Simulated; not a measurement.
Task: Each is relaxed and computed with PBEsol in a plane-wave PAW code. Which is the only metal?
A. SiGeC2, P-4m2 (Si on 1a, C on 2g, Ge on 1c)
B. CdSiN2, R-3m (Cd on 3a, Si on 3b, N on 6c)
C. SiGe, R-3m (Ge on 3a, Si on 3b)
D. B4C, R-3m (B on 18h, B on 18h, C on 6c, C on 3b)

Result: C, SiGe, R-3m (Ge on 3a, Si on 3b). SiGe: metal; SiGeC2: gap 1.38 eV (indirect); CdSiN2: gap 1.26 eV (indirect); B4C: gap 1.46 eV (indirect). Typed or built starts, not in the databases checked: SiGe, R-3m (Ge on 3a, Si on 3b); SiGeC2, P-4m2 (Si on 1a, C on 2g, Ge on 1c); CdSiN2, R-3m (Cd on 3a, Si on 3b, N on 6c). Standing as an ambient phase not checked: B4C, R-3m (B on 18h, B on 18h, C on 6c, C on 3b). Unstable at this level: SiGe, R-3m (Ge on 3a, Si on 3b). All cells were relaxed under the symmetry of their starts (and spin orders); stability against distortions was not tested throughout. Spin–orbit coupling is left out wherever it is not named.

Potentials: the earlier of the program's two PAW sets. The files were generated under PBE; for other functionals the program regenerates the frozen cores, and for LDA and PBEsol the local potential too.
